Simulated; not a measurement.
C:
```cif
data_C3
_chemical_formula_sum 'C3'
_space_group_name_H-M_alt 'P6222'
_space_group_IT_number 180
_space_group_name_Hall 'P 62 2 (0 0 4)'
_cell_length_a 2.59235
_cell_length_b 2.59235
_cell_length_c 2.78298
_cell_angle_alpha 90.000
_cell_angle_beta 90.000
_cell_angle_gamma 120.000
loop_
_atom_site_label
_atom_site_type_symbol
_atom_site_symmetry_multiplicity
_atom_site_Wyckoff_symbol
_atom_site_fract_x
_atom_site_fract_y
_atom_site_fract_z
_atom_site_occupancy
C1 C 3 c 0.50000 0.00000 0.00000 1
```

Relaxed at zero pressure with PBEsol in a plane-wave PAW code.

### Question
The volume is lowered by 9 % and shape and atoms relax at that volume. What pressure results, and how do the axes share the change?

### Answer
50.5 GPa; a -3.1 %, b -3.1 %, c -3.2 %; the energy rises by 71 meV/atom.

### Question
The gap sampled on the k-mesh is 1.77 eV before. And after?

### Answer
1.57 eV.

### Question
Give the new structure.

### Answer

Space group P6₂22 (No. 180); a = b = 2.513 Å, c = 2.694 Å, α = β = 90.00°, γ = 120.00°

```tsv
atom	site	symmetry	x	y	z
C	3c	222	0.5000	0.0000	0.0000
```

The phase is kept; no other phase was compared at this pressure.

Space group P6_222. The start of the workflow was typed in or built on a structure type; neither database checked (COD, Materials Project) lists it. It is not the phase usual at ambient conditions (space group No. 194, 227). The PBEsol relaxation kept the symmetry of its start; whether a distortion lowers the energy is not shown.

Potentials: the earlier of the program's two PAW sets. The files were generated under PBE; for other functionals the program regenerates the frozen cores, and for LDA and PBEsol the local potential too.
